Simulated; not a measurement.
KNbO3 (tetragonal-perovskite type, space group P4mm)

```yaml
crystal:
  lattice:
    - [3.99268, 0.00000, 0.00000]
    - [0.00000, 3.99268, 0.00000]
    - [0.00000, 0.00000, 4.22274]
  atoms:
    - { symbol: Nb, position: [0.50000, 0.50000, 0.45861] }
    - { symbol: K, position: [0.00000, 0.00000, 0.94096] }
    - { symbol: O, position: [0.50000, 0.50000, 0.89285] }
    - { symbol: O, position: [0.50000, 0.00000, 0.40679] }
    - { symbol: O, position: [0.00000, 0.50000, 0.40679] }
```

Method: PBE (plane waves to 420 eV, PAW, scalar-relativistic). Harmonic phonons by density-functional perturbation theory on a 8×8×6 k mesh, in cm⁻¹; i marks imaginary ones, q is in fractions of the reciprocal vectors of the cell shown, and the three acoustic modes at Γ are left out. The non-analytic (LO-TO) term is not included, so polar modes at Γ have their transverse values. The program warned that its band solver left a few bands short of their tolerance. KNbO3 is run without spin polarisation. KNbO3 was relaxed with its symmetry unable to fall. This is a high-temperature form of KNbO3.

Task: Does any mode at Γ, X = (0.5, 0.0, 0.0), M = (0.5, 0.5, 0.0), Z = (0.0, 0.0, 0.5) come out imaginary?

Result: Unstable at this level: the lowest mode is 119i cm⁻¹ at Γ.

Task: Predict the phonon wavenumbers at Γ, X = (0.5, 0.0, 0.0), M = (0.5, 0.5, 0.0), Z = (0.0, 0.0, 0.5).

Result: 
```json
[
 {"q": "Γ", "wavenumbers (cm⁻¹)": "119i (×2), 168, 173 (×2), 264, 273 (×2), 339, 471 (×2), 644"},
 {"q": "X = (0.5, 0.0, 0.0)", "wavenumbers (cm⁻¹)": "32i, 121, 146, 152, 176, 204, 227, 275, 313, 322, 324, 426, 446, 623, 777"},
 {"q": "M = (0.5, 0.5, 0.0)", "wavenumbers (cm⁻¹)": "142, 144 (×2), 145, 178, 241 (×2), 320 (×2), 390 (×2), 430, 436, 619, 825"},
 {"q": "Z = (0.0, 0.0, 0.5)", "wavenumbers (cm⁻¹)": "102i (×2), 125 (×2), 154 (×2), 162, 176, 271, 306 (×2), 419, 450 (×2), 839"}
]
```
